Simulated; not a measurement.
Consider the following.

SnSe:
```cif
data_Se4Sn4
_chemical_formula_sum 'Sn4 Se4'
_space_group_name_H-M_alt 'Cmcm'
_space_group_IT_number 63
_space_group_name_Hall '-C 2c 2'
_cell_length_a 3.97079
_cell_length_b 11.82306
_cell_length_c 6.15068
_cell_angle_alpha 90.000
_cell_angle_beta 90.000
_cell_angle_gamma 90.000
loop_
_atom_site_label
_atom_site_type_symbol
_atom_site_symmetry_multiplicity
_atom_site_Wyckoff_symbol
_atom_site_fract_x
_atom_site_fract_y
_atom_site_fract_z
_atom_site_occupancy
Sn1 Sn 4 c 0.00000 0.16626 0.75000 1
Se1 Se 4 c 0.00000 0.17332 0.25000 1
```
(The calculation used a cell of 4 atoms; values per cell refer to that cell.)

This is the PBE-relaxed structure.

Question: All from the unnamed program at the PBE level (PAW), unless another level is named. Give the electron effective mass.

Answer: 0.34, 0.37, 1.5 mₑ (principal values).

Question: What about the hole effective mass?

Answer: 0.44, 0.62, 1.6 mₑ (principal values).

Question: Next, the weight of the conduction-edge state by species (Voronoi cells)?

Answer: Sn 67 %, Se 33 %.

This is a known high-temperature phase of the composition, computed here at zero pressure and temperature. The cell was relaxed with PBE under the symmetry of its start; whether a distortion lowers the energy is not shown. A crystal of weakly bound layers computed without a dispersion correction: the cell and the soft elastic constants depend strongly on that. Scalar-relativistic: spin–orbit coupling is off unless named, which matters more the heavier the elements.

Potentials: the later of the program's two PAW sets.

Edges and masses are those of Kohn–Sham bands, whose gap is no quasiparticle gap.
